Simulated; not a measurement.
V$_{2}$CdO$_{6}$:
```
V2CdO6
1.0
    5.03833     1.78600     0.00000
   -5.03833     1.78600     0.00000
   -1.42571     0.00000     6.96052
V Cd O
2 1 6
Direct
  0.24172   0.75828   0.17682
  0.75828   0.24172   0.82318
  0.00000   0.00000   0.50000
  0.09710   0.90290   0.24640
  0.90290   0.09710   0.75360
  0.24120   0.75880   0.89546
  0.75880   0.24120   0.10454
  0.36841   0.63159   0.37180
  0.63159   0.36841   0.62820
```

PBEsol (plane waves, PAW) gives a gap of 2.54 eV without spin–orbit coupling, maximum at V2, minimum at V2.

Problem. What happens when spin–orbit coupling is switched on?

Solution. The gap shrinks by 0.01 eV, to 2.53 eV; maximum at V2, minimum at V2.

Problem. Give the electron effective mass with spin–orbit coupling.

Solution. 1.8, 4.8, 13 mₑ (principal values).

Problem. Give the hole effective mass with spin–orbit coupling.

Solution. 1.3, 3.2, 8.4 mₑ (principal values).

Space group C2/m. The workflow started from a Materials Project entry (that database holds measured and hypothetical structures alike); the Crystallography Open Database files this formula in space group No. 12, but the cells were not matched. Whether it is the stable phase at ambient conditions was not checked. The cell was relaxed with PBEsol under the symmetry of its start; whether a distortion lowers the energy is not shown. The run is not spin-polarised. No Hubbard U is applied.

Potentials: the later of the program's two PAW sets.
